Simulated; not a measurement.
LaGa₂:
```
CELL_PARAMETERS angstrom
      4.33232     0.00000     0.00000
     -2.16616     3.75190     0.00000
      0.00000     0.00000     4.45946
ATOMIC_POSITIONS crystal
  La 0.00000 0.00000 0.00000
  Ga 0.33333 0.66667 0.50000
  Ga 0.66667 0.33333 0.50000
```

Relaxed with PBE. Special points in fractions of this cell's reciprocal vectors: Γ (0.000, 0.000, 0.000); M (0.500, 0.000, 0.000); K (0.333, 0.333, 0.000); A (0.000, 0.000, 0.500); L (0.500, 0.000, 0.500); H (0.333, 0.333, 0.500).

### Question
List the band energies nearest the Fermi level at these points for DFT-PBE with PAW potentials.

### Answer
In eV from the Fermi level; about four levels below and three above (degenerate sets whole), none deeper than 8.9 eV; points with the same levels are listed once.

| k | below | above |
|---|---|---|
| Γ | -0.61 -0.61 -0.24 -0.06 | 0.38 1.79 1.79 |
| M | -5.83 -0.89 -0.83 -0.66 | 1.46 1.85 1.97 |
| K | -5.81 -5.81 -3.33 -0.03 -0.03 | 1.54 1.54 1.78 |
| A | -7.83 -3.35 | 0.33 0.33 0.99 0.99 |
| L | -4.80 -1.90 -1.36 -0.23 | 1.49 1.99 2.04 |
| H | -6.18 -6.18 -1.81 -0.57 -0.57 | 1.87 2.00 2.00 |

Space group P6/mmm. The first step of the workflow began from a Materials Project structure, measured or hypothetical; the Crystallography Open Database files this formula in space group No. 191, but the cells were not matched. Whether it is the stable phase at ambient conditions was not checked. Symmetry was held in the PBE relaxation; of distortions, only those at the zone centre were tested. Scalar-relativistic: spin–orbit coupling is off unless named, which matters more the heavier the elements.

Potentials: the later of the program's two PAW sets.
